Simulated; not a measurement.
According to PBE in a plane-wave PAW code, TiO$_{2}$ in the orthorhombic phase (Pbca; Ti on 8c, O on 8c, O on 8c) relaxes to a = 5.170 Å, b = 9.259 Å, c = 5.504 Å. O on 8c has 3 nearest neighbours from 1.93 Å (trigonal planar). Against the elements it lies at -3.02 eV/atom, with no fitted shifts.

It is gapped at this level: 2.39 eV (smallest direct gap 2.40 eV). The screened hybrid HSE06 puts the gap at 3.88 eV. The electron mass is 0.71, 4.8, 4.8 mₑ (principal values). The hole mass is 1.4, 1.4, 1.7 mₑ (principal values).

An equation-of-state fit gives a bulk modulus of 171 GPa. The elastic constants imply a Debye temperature near 661 K. The phonon dispersion is stable (no imaginary branch). Without the LO–TO term the highest mode at Γ lies at 823 cm⁻¹. Bader charges are Ti +2.27, O -1.15 to -1.11 e.

The cell was relaxed with PBE under the symmetry of its start. No spin polarisation was allowed. The references are the lowest solids computed at this level, not always the standard phases (solids in place of the gases).

Potentials: the later of the program's two PAW sets.
